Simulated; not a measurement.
GdNi5:
```
CELL_PARAMETERS angstrom
      4.86197     0.00000     0.00000
     -2.43098     4.21059     0.00000
      0.00000     0.00000     3.91676
ATOMIC_POSITIONS crystal
  Ni 0.33333 0.66667 0.00000
  Ni 0.66667 0.33333 0.00000
  Gd 0.00000 0.00000 0.00000
  Ni 0.50000 0.00000 0.50000
  Ni 0.50000 0.50000 0.50000
  Ni 0.00000 0.50000 0.50000
```
Starting moments (μB, in the order of the atoms Ni Ni Gd Ni Ni Ni): -0.4 -0.4 7.4 -0.5 -0.5 -0.5.

Relaxed with DFT-r²SCAN with PAW potentials. Indices refer to the conventional cell of P6/mmm, a = b = 4.8620 Å, c = 3.9168 Å, α = β = 90.00°, γ = 120.00°.

**Question.** Simulate the powder diffraction pattern (Cu Kα, λ = 1.54184 Å; lines above 1 %) up to 2θ = 90°.

**Answer.** Simulated powder pattern, Cu Kα, λ = 1.54184 Å (kinematic, ideal powder, no thermal factors, no anomalous dispersion; the 30 strongest lines at most, above 1 %, up to 2θ = 90°):

| 2θ (°) | d (Å) | I/Imax (%) | hkl |
|---|---|---|---|
| 21.10 | 4.211 | 1.2 | (1 0 -1 0) |
| 22.70 | 3.917 | 5.9 | (0001) |
| 31.19 | 2.868 | 50 | (1 0 -1 1) |
| 36.98 | 2.431 | 32 | (1 1 -2 0) |
| 42.96 | 2.105 | 35 | (2 0 -2 0) |
| 43.83 | 2.065 | 100 | (1 1 -2 1) |
| 46.36 | 1.958 | 26 | (0002) |
| 49.13 | 1.854 | 5.9 | (2 0 -2 1) |
| 60.73 | 1.525 | 15 | (1 1 -2 2) |
| 63.05 | 1.474 | 13 | (2 1 -3 1) |
| 65.05 | 1.434 | 20 | (2 0 -2 2) |
| 66.63 | 1.404 | 5.5 | (3 0 -3 0) |
| 71.39 | 1.321 | 22 | (3 0 -3 1) |
| 76.37 | 1.247 | 3.9 | (1 0 -1 3) |
| 78.73 | 1.215 | 15 | (2 2 -4 0) |
| 83.22 | 1.161 | 1.2 | (2 2 -4 1) |
| 84.17 | 1.150 | 14 | (1 1 -2 3) |
| 85.03 | 1.141 | 5.7 | (3 0 -3 2) |
| 87.08 | 1.119 | 5.7 | (3 1 -4 1) |

The workflow started from an entry of the Crystallography Open Database (COD). Its standing as an ambient phase is unchecked. The r²SCAN relaxation kept the symmetry of its start; its stability against distortions is not shown here. Magnetic state: ferrimagnetic, with the Ni moments opposite to those of Gd; not a proven ground state. Caveat: open 4f shells can settle in a state that is not the lowest. Other orbital occupations within this spin state were not tried. No Hubbard U is applied. Axis ratios of metals converge slowly with the k-mesh, so a and c are less sure than the volume. Spin–orbit coupling is left out wherever it is not named.

Potentials: the later of the program's two PAW sets.
